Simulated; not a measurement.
Ta$_{2}$H$_{2}$NO$_{2}$:
```xyz
7
Lattice="2.9275 0.0000 0.0000 -1.4638 2.5353 0.0000 0.0000 0.0000 42.0000" Properties=species:S:1:pos:R:3 pbc="T T F"
H      0.0000     1.6902    17.1361
O      0.0000     1.6902    18.1222
Ta     1.4638     0.8451    19.5730
N      0.0000     0.0000    21.0000
Ta     0.0000     1.6902    22.4270
O      1.4638     0.8451    23.8778
H      1.4638     0.8451    24.8639
```
The layer is periodic in x and y and isolated along z.

Relaxed with PBE.

All from PBE in a plane-wave PAW code, unless another level is named. Give the electronic character.

metallic.

Give the work function.

2.50 eV.

Next, the gap with spin–orbit coupling?

none.

Space group P-3m1 (M2XT2 MXene (fcc sites)-type). The layer was typed in or built on a layer type; whether it exists free-standing was not checked. The PBE relaxation kept the symmetry of its start; whether a distortion lowers the energy is not shown. The workflow began spin-polarised and lost its moments. Scalar-relativistic: spin–orbit coupling is off unless named, which matters more the heavier the elements.

Potentials: the later of the program's two PAW sets.
